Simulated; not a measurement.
```yaml
crystal:
  lattice:
    - [0.00000, 3.82470, 3.82470]
    - [3.82470, 0.00000, 3.82470]
    - [3.82470, 3.82470, 0.00000]
  atoms:
    - { symbol: Na, position: [0.50000, 0.50000, 0.50000] }
    - { symbol: Na, position: [0.75000, 0.75000, 0.75000] }
```

Compute the reciprocal basis b1, b2, b3 (a_i·b_j = 2π δ_ij).

rows in 1/Å:
```
-0.8214   0.8214   0.8214
 0.8214  -0.8214   0.8214
 0.8214   0.8214  -0.8214
```

Zone volume 2.217 Å⁻³.

Reduce the Γ-centred 8×8×8 Monkhorst–Pack mesh by symmetry and time reversal: how many points are left?

29 of 512.

Relaxed structure: r2SCAN, not spin-polarised, no dispersion term. This is a model phase: the elements were set into a structure type, and it need not exist. Worked out with spglib and pymatgen to 0.01 Å.
